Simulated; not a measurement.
Polymorphs of C, each relaxed with plane-wave PAW r²SCAN+D4:

A: γ-graphyne sheets, each directly above the next, P6/mmm, a = 6.845 Å, b = 6.845 Å, c = 3.571 Å, α = 90.00°, β = 90.00°, γ = 120.00°

B: graphdiyne sheets, each directly above the next, P6/mmm, a = b = 9.4020 Å, c = 3.6200 Å, α = β = 90.00°, γ = 120.00°

C: γ-graphyne sheets in a three-layer rhombohedral stacking, R-3m, a = 6.8450 Å, b = 6.8450 Å, c = 10.0542 Å, α = 90.00°, β = 90.00°, γ = 120.00°

D: AA-stacked graphite, P6/mmm, a = 2.453 Å, b = 2.453 Å, c = 3.585 Å, α = 90.00°, β = 90.00°, γ = 120.00°

Q: Order them by energy per atom at 0 K (lowest first) at the level r²SCAN+D4.

A: D (+0 meV/atom), C (+672 meV/atom), A (+685 meV/atom), B (+834 meV/atom)

Built on a structure type that need not be the filed one of that space group: A; B; C. Not the usual ambient phase: A; B; C; D. Unstable at this level (negative shear constant C44, so the layers tend to slide): A; B; D. All cells were relaxed under the symmetry of their starts (and spin orders); stability against distortions was not tested throughout.

Energies hold the estimated change up to a 700 eV cutoff; steps of a few meV lie near the error of the meshes.

Potentials: the later of the program's two PAW sets.
